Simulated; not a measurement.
Formation energies at 0 K from DFT-PBE with PAW potentials, against the elements in the same set-up, with no fitted corrections:

```
phase                                       ΔH_f (eV/atom)
------------------------------------------  --------------
VPt, L1₀ or tetragonal B2                           -0.561
VPt3, I4/mmm (Pt on 4d, Pt on 2b, V on 2a)          -0.464
VPt2, Immm (Pt on 4i, V on 2a)                      -0.558
V3Pt, Cu3Au type                                    -0.242
```

### Question
Is V3Pt, Cu3Au type stable against these phases and the elements?

### Answer
The lowest competing mixture is 0.50 VPt + 0.50 V (fractions of atoms) at -0.280 eV/atom, so it lies 38 meV/atom above it and would decompose. The full set behind this holds at least three quarters of the ordered compounds of these elements in the selection from the Crystallography Open Database that was checked; others could only raise this distance, not make the phase stable. The verdict is on the Cu3Au type alone: V3Pt is known in the A15 (Cr3Si) structure, which isn't in the table.

Spin orders computed, not proven ground states: VPt3, I4/mmm (Pt on 4d, Pt on 2b, V on 2a) antiferromagnetic. Standing as an ambient phase not checked: V3Pt, Cu3Au type; VPt, L1₀ or tetragonal B2; VPt3, I4/mmm (Pt on 4d, Pt on 2b, V on 2a); VPt2, Immm (Pt on 4i, V on 2a). Began spin-polarised and lost the moments: V3Pt, Cu3Au type; VPt, L1₀ or tetragonal B2; VPt2, Immm (Pt on 4i, V on 2a). All cells were relaxed under the symmetry of their starts (and spin orders); stability against distortions was not tested throughout. Cells of antiferromagnets are given as chemical subcells. Scalar-relativistic: spin–orbit coupling is off unless named, which matters more the heavier the elements.

Potentials: the later of the program's two PAW sets.

Formation energies count from the lowest solids of the elements computed at the same level, not from gases.
